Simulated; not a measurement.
A run. Input:

Input:
```yaml
crystal:
  lattice:
    - [4.5553815766, 0.0, 0.0]
    - [-2.2776907883, 3.9450761693, 0.0]
    - [0.0, 0.0, 7.7561752186]
  atoms:
    - { symbol: Sr, position: [0.0, 0.0, 0.0] }
    - { symbol: Zn, position: [0.6666666667, 0.3333333333, 0.365464243] }
    - { symbol: Zn, position: [0.3333333333, 0.6666666667, 0.634535757] }
    - { symbol: Sb, position: [0.3333333333, 0.6666666667, 0.2704122175] }
    - { symbol: Sb, position: [0.6666666667, 0.3333333333, 0.7295877825] }
kpoints:
  mp_grid: { grid: [10, 10, 6] }
basis: { xc_grid: 2 }
hamiltonian:
  xc: pbe
  pseudopotentials: { kind: paw }
scf:
  occupations: { method: gaussian, width: 0.05 }
checkpoint: { read: metal.run }
output: { bader: true, populations: true }
```

Output (shortened):

```
Pseudopotential: Sr, paw, valence charge 10
Pseudopotential: Zn, paw, valence charge 12
Pseudopotential: Sb, paw, valence charge 15
Functional definition: PBE
Crystal: 5 atoms, lattice volume = 139.389 Å³
Basis set: ecut = 420 eV, 2707 PW (Γ), exchange–correlation on 64×64×108 points (8 copies of the dense FFT grid, shifted against one another)
Bands: 39, of which v1, the nominal top of the filled ones, is band 32 counted from 1 (31 counted from 0)
Symmetry: 12 space group operations
Space group: P-3m1 (ITA 164), of the structure as read, at distance tolerance 5.2e-5 Å
k-points: 72 of 600
Stability of the state it starts from, as read at its close in the unpolarized treatment …
iter 1 solved again at ethr=2.05e-6 eV; its pass at ethr=3.10e-3 eV (dr2=1.31e-3 eV) is discarded
SCF iter   1: F=—  HF=-23153.696135 eV  |F-HF|=—  |Δ(HF+E_count)|=         —  Δρ=4.74e-6  dr2=1.44e-8  ethr=2.05e-6  ⟨swp⟩=3.1  Hψ=21724  notcnv=0
preconditioner: auto → Resta (q_TF=auto, 2.396 Å⁻¹)
SCF iter   2: F=—  HF=-23153.696138 eV  |F-HF|=—  |Δ(HF+E_count)|=   2.96e-6  Δρ=2.71e-6  dr2=4.91e-9  ethr=2.25e-11  ⟨swp⟩=8.8  Hψ=14342  notcnv=0
SCF iter   3: F=-23153.696138 eV  HF=-23153.696138 eV  |F-HF|=1.46e-9  |Δ(HF+E_count)|=   1.67e-9  Δρ=1.70e-6  dr2=1.84e-9  ethr=7.68e-12  ⟨swp⟩=1.5  Hψ=6854  notcnv=0
SCF 1 converged in 3 iterations: F = -23153.696138 eV  dr2 = 1.84e-9
SCF converged after 3 iterations
Free energy (F): -23153.696138 eV
Harris-Foulkes:  -23153.696138 eV  (|F-HF|=1.46e-9)
Internal energy: -23153.695817 eV  (E = F + TS)
E sigma→0 (E₀):  -23153.695978 eV
Entropy (-TS):   -0.000321 eV (-0.064 meV/atom)
Fermi energy:    8.309044 eV
--- Per-component energies (eV) ---
  E_band       = -426.210736
  E_kinetic    = 921.428519
  E_local      = -8126.388161  (includes V_loc(G=0)·N_el)
  E_nonlocal   = 2154.430257
  E_hartree    = 3454.914318
  E_xc         = -724.097530
  E_vxc        = -457.938897  (∫ρ·V_xc dr)
  E_paw        = -15503.162387  (= ΣΔE_a)
  E_vpaw       = -1827.568908  (= ΣTr[D̂ρ^β])
  E_aug_tail   = -0.000702  (compensation charges beyond the density's cutoff)
  E_ewald      = -5330.820130
  E_smearing   = -0.000321  (= −TS)
  E_closure    = 0.000000  (closes the sum)
  Σ components = -23153.696138   (vs F -23153.696138, Δ=0.00e0)
  [band-id]    e_kinetic+e_local+e_nonlocal+2·e_hartree+e_vxc+e_vpaw+e_augmentation_tail = -426.209257   (vs E_band -426.210736, Δ=1.48e-3)
--- Band table (eV; the first three rows and the last of 72) ---
  k-point 0: bands = ["-27.4444", "-20.0816", "-20.0816", "-20.0812", "-20.0812", "-20.0520", "-20.0520", "-20.0515", "-20.0512", "-20.0509", "-20.0509", "-9.5266", "-9.4295", "-9.4295", "-2.1533", "-1.1102", "0.9617", "0.9617", "0.9979", "0.9979", "1.1065", …
  k-point 1: bands = ["-27.4444", "-20.0817", "-20.0817", "-20.0811", "-20.0811", "-20.0520", "-20.0520", "-20.0515", "-20.0512", "-20.0510", "-20.0510", "-9.5268", "-9.4295", "-9.4295", "-2.1100", "-1.1748", "0.9609", "0.9609", "0.9985", "0.9985", "1.1070", …
  k-point 2: bands = ["-27.4444", "-20.0819", "-20.0819", "-20.0810", "-20.0810", "-20.0519", "-20.0519", "-20.0514", "-20.0512", "-20.0511", "-20.0511", "-9.5272", "-9.4295", "-9.4295", "-2.0008", "-1.3264", "0.9595", "0.9595", "0.9997", "0.9997", "1.1080", …
  k-point 71: bands = ["-27.4398", "-20.0810", "-20.0806", "-20.0803", "-20.0792", "-20.0526", "-20.0523", "-20.0522", "-20.0506", "-20.0494", "-20.0494", "-9.5123", "-9.4922", "-9.4894", "-0.9849", "-0.8588", "1.0442", "1.0609", "1.0618", "1.0832", "1.0868", …
--- Löwdin populations: 5 sites ---
  site symbol       q [e]
     0     Sr      8.4676
     1     Zn     10.9032
     2     Zn     10.9032
     3     Sb     16.4945
     4     Sb     16.4945
  spilling = 0.011518 (of n_electrons = 64.000000)
--- Bader charges: 5 sites ---
  site symbol  charge [e]  shift [e]
     0     Sr      1.3569     0.0000
     1     Zn      0.2991     0.0027
     2     Zn      0.2992     0.0027
     3     Sb     -0.9776     0.0027
     4     Sb     -0.9776     0.0027
  shift: an alarm, by how much a part of what the PAW files miss would move the charge. Where it is large, compare
  with a run on PAW files of another source; a small one proves nothing
  estimated error of the sums over rays = 6.2e-4 e
```

Cost: around 100 core-seconds (rough) on shared cores.

The first step of the workflow began from a Materials Project structure, measured or hypothetical; the Crystallography Open Database files this formula in space group No. 164, but the cells were not matched. Its standing as an ambient phase is unchecked. The cell was relaxed with PBE under the symmetry of its start; of distortions, only those at the zone centre were tested. A small band overlap can be real or an error of a semilocal functional. Spin–orbit coupling is left out wherever it is not named.

Potentials: the later of the program's two PAW sets.

The program is a plane-wave DFT code.
